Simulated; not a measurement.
MoSe2:
Space group P6₃/mmc (No. 194); a = 3.308 Å, b = 3.308 Å, c = 13.168 Å, α = 90.00°, β = 90.00°, γ = 120.00°

```tsv
atom	site	symmetry	x	y	z
Mo	2c	-6m2	0.3333	0.6667	0.2500
Se	4f	3m.	0.6667	0.3333	0.1243
```

Relaxed with r²SCAN+D4. DFT-r²SCAN+D4 with PAW potentials gives a gap of 1.03 eV.

Question: What gap does HSE06 give on the same cell (PAW)?

Answer: 1.42 eV, 0.39 eV more. The hybrid was solved on a coarser mesh and at special points; its gap is the smallest among all of these.

```tsv
k	v1 r²SCAN+D4	c1 r²SCAN+D4	v1 HSE06	c1 HSE06
Γ	0.00	2.59	0.00	3.15
A	-0.21	2.61	___	___
K	-0.32	1.17	___	___
H	-0.40	1.17	___	___
M	-1.09	1.61	-1.12	2.10
L	-1.12	1.63	___	___
```

Question: Top valence (v1) and lowest conduction level (c1) in eV from each method's valence maximum (which need not be a listed point): supply the withheld HSE06 values.

Answer: 
- H, v1 HSE06: -0.37
- H, c1 HSE06: 1.55
- L, v1 HSE06: -1.22
- L, c1 HSE06: 2.12
- A, v1 HSE06: -0.23
- A, c1 HSE06: 3.17
- K, v1 HSE06: -0.27
- K, c1 HSE06: 1.55

Cost on shared cores: the r²SCAN+D4 run (SCF on a 10×10×2 mesh, then bands and DOS) about 2.1 core-minutes (a rough figure), the HSE06 run (SCF on 6×6×2, then a few points) about 6 core-minutes (a rough figure); the tasks are unlike.

Space group P6_3/mmc. The r²SCAN+D4 relaxation kept the symmetry of its start; of distortions, only those at the zone centre were tested. No spin polarisation was allowed. Scalar-relativistic: spin–orbit coupling is off unless named, which matters more the heavier the elements.

Potentials: the later of the program's two PAW sets.
